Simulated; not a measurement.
From formation energies to a reaction energy: In3GaP4

Level of theory: DFT PBE, scalar-relativistic, plane waves, PAW. Settings: cutoff 420 eV, Γ-centred meshes spaced at most about 0.3 Å⁻¹, and about 0.25 Å⁻¹ or finer for metals (2π included), Gaussian smearing. No spin polarisation.

The zero of energy is the elements' standard structures at the same level; no fitted shifts are applied. The references include black phosphorus.

All energies are static (0 K, no zero-point motion). The reference form of P is held partly by dispersion forces, which this level lacks.

A trial structure of In3GaP4 (reached from: In and Ga ordered on rock salt sites; relaxed: space group Cmmm (No. 65), a = 7.724 Å, b = 10.900 Å, c = 3.846 Å) has a formation energy of 0.012 eV/atom. At its composition the lowest mixture among the elements and 7 reference phases computed alike (others may be missing) consists of these:

```json
{"phase": "GaP (F-43m)", "source": "Materials Project", "ΔE_f (eV/atom)": "-0.432"}
{"phase": "InP (F-43m)", "source": "Materials Project", "ΔE_f (eV/atom)": "-0.245"}
```

Problem. Write the balanced decomposition and find its energy per atom, per formula unit and per mole of formula units.

Solution. Balancing In, Ga and P gives In3GaP4 → GaP + 3 InP. The left side holds 8 atoms, and the products take 2/8 (GaP) and 6/8 (InP) of them. The mixture therefore lies at 2/8 × (-0.432) + 6/8 × (-0.245) = -0.292 eV/atom. The reaction energy is -0.292 − (0.012) = -0.304 eV/atom. Times 8 atoms that is -2.432 eV per In3GaP4, and times 96.485 it is -235 kJ per mole of In3GaP4. Decomposition is downhill, so the trial structure is unstable against this mixture.
